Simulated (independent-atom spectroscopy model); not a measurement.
**Electron backscattering and penetration of YIn₅Rh**

Material: YIn₅Rh, density 7.944 g/cm³ (from a DFT-relaxed cell). Monte Carlo simulation with 6000 electron tracks, free-atom Dirac elastic cross sections and the Joy-Luo stopping power; no straggling, secondaries or channelling.

Input settings:

```yaml
task: "sem"
elements: ["Y", "In", "Rh"]
counts: [1, 5, 1]
density: 7.944   # g/cm^3
beam_energy: [5, 15, 20]   # keV
tilt: 30   # deg
```

Beam tilt 30° from the normal.

```tsv
beam (keV)	backscatter coefficient	mean exit energy / beam energy	depth holding 99 % of tracks (nm)	median deposition depth (nm)	radius holding 90 % of exits (nm)
5	0.41	0.73	140	38	72
15	0.42	0.75	720	210	400
20	0.44	0.75	1200	330	640
```

Run: 1.4 s of CPU time on 1 thread of Intel(R) Xeon(R) Processor @ 2.60GHz (shared host), peak memory 0.87 GiB.
